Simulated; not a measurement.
CdS (wurtzite, P6_3mc) at seven volumes, plane-wave PAW LDA, scaled from the relaxed equilibrium cell. Shape and atoms changed on relaxation only at the smallest volume; the other cells keep the equilibrium c/a and fractional coordinates. One row is withheld.

```
V (Å³/atom)  P (GPa)  gap on the k-mesh (eV)
-----------  -------  ----------------------
21.703          7.93                    1.22
22.418          4.83                    1.16
23.134          2.21                    1.09
23.849          0.00                    1.03
24.565         -1.87                    0.96
25.280         -3.46                    0.89
25.996             ?                       ?
```

**Question.** Fit the shown pressures and predict the withheld one.

**Answer.** P = (3/2)B₀(x^(7/2) − x^(5/2))[1 + (3/4)(B′ − 4)(x − 1)] with x = (V₀/V)^(2/3). Least squares on the six rows gives V₀ = 23.849 Å³/atom, B₀ = 67.8 GPa, B′ = 4.56. At V = 25.996, x = 0.9442 and P = -4.80 GPa. The run itself gave -4.79 GPa.

**Question.** Do the same for the gap.

**Answer.** A parabola in y = ln(V/V₀) gives E_g = 1.03 + (-2.2)y + (-2)y² eV; at y = 0.0862 that is 0.82 eV. The run gave 0.83 eV.

Symmetry was held in the LDA relaxation; phonons on a q-mesh show no instability. Scalar-relativistic: spin–orbit coupling is off unless named, which matters more the heavier the elements.

Potentials: the later of the program's two PAW sets.
